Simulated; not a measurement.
A starting guess for In$_{2}$O$_{3}$:

```xyz
10
Lattice="5.2561 3.0172 0.0000 -5.2561 3.0172 0.0000 -3.4233 0.0000 5.5974" Properties=species:S:1:pos:R:3 pbc="T T T"
In    -0.8369     0.5804     2.8191
In     0.8747     5.4540     0.0204
In     0.8676     3.4261     2.7440
In    -0.8441     2.6083     5.5427
O     -6.0976     3.5522     4.9596
O     -4.3860     2.4822     2.1609
O      0.9895     3.4894     4.8907
O      2.7012     2.5450     2.0920
O     -2.5124     3.5630     4.8774
O     -0.8008     2.4714     2.0787
```

**Question.** What pressure and largest force component does plane-wave PAW r²SCAN find here?

**Answer.** -5.5 GPa and 1.05 eV/Å.

**Question.** Cell and atoms are relaxed under the start's symmetry. What changes?

**Answer.** The volume shrinks by 0.7 % and the energy changes by -212 meV/atom; space group C2/c (from Cc). Structure at the end of this first relaxation, on a coarse k-mesh:
```xyz
10
Lattice="5.8523 3.3044 0.0571 -5.8523 3.3044 -0.0571 -3.7508 0.0000 4.5239" Properties=species:S:1:pos:R:3 pbc="T T T"
In    -0.8848     0.6787     1.8342
In     0.9906     5.9300    -0.4278
In     1.0136     3.9831     2.0436
In    -0.8618     2.6256     4.3055
O     -7.0247     3.9294     3.9074
O     -5.1493     2.6793     1.6455
O      1.1152     3.5720     4.2294
O      2.9905     3.0367     1.9674
O     -2.4495     3.9294     4.4370
O     -0.5742     2.6793     2.1751
```

The start of the workflow was typed in or built on a structure type; neither database checked (COD, Materials Project) lists it. It is not the phase usual at ambient conditions (space group No. 206). The r²SCAN relaxation kept the symmetry of its start; whether a distortion lowers the energy is not shown.

Potentials: the earlier of the program's two PAW sets. The files were generated under PBE; for other functionals the program regenerates the frozen cores, and for LDA and PBEsol the local potential too.
